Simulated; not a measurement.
**Question.** Write an input for a single-point calculation of AcSb with PBE (scalar-relativistic), a cutoff of 600 eV (density cutoff 5 times that), a Γ-centred 6×6×6 mesh and Gaussian smearing of 0.05 eV, without spin polarisation. Forces, stress and eigenvalues are wanted. The structure:
```
CELL_PARAMETERS angstrom
0.0000000000 3.6047460038 3.6047460038
3.6047460038 0.0000000000 3.6047460038
3.6047460038 3.6047460038 0.0000000000
ATOMIC_POSITIONS crystal
Ac 0.5000000000 0.5000000000 0.5000000000
Sb 0.0000000000 0.0000000000 0.0000000000
```

**Answer.** 
```yaml
crystal:
  lattice:
    - [0.0, 3.6047460038, 3.6047460038]
    - [3.6047460038, 0.0, 3.6047460038]
    - [3.6047460038, 3.6047460038, 0.0]
  atoms:
    - { symbol: Ac, position: [0.5, 0.5, 0.5] }
    - { symbol: Sb, position: [0.0, 0.0, 0.0] }
basis:
  ecutwfc: 600
  ecutrho_ratio: 5
kpoints:
  mp_grid: { grid: [6, 6, 6] }
hamiltonian:
  xc: pbe
scf:
  occupations: { method: gaussian, width: 0.05 }
output:
  forces: true
  stress: true
  eigenvalues: true
```

Launched as:
```sh
dft run input.yaml --threads 2 --pin off --max-ram 3072MiB --backend cpu --events-out ev --progress --plain --runs-dir out
```

Run as written, it has 36 valence electrons, 3119 plane waves at Γ, 48 symmetry operations and 16 irreducible k-points; it took 8 SCF iterations in all. Cost: 4.6 s on 2 threads of Arm Neoverse N1, on a shared host, peak memory 0.56 GiB.

The structure was built from a prototype; whether the compound forms in it isn't claimed.
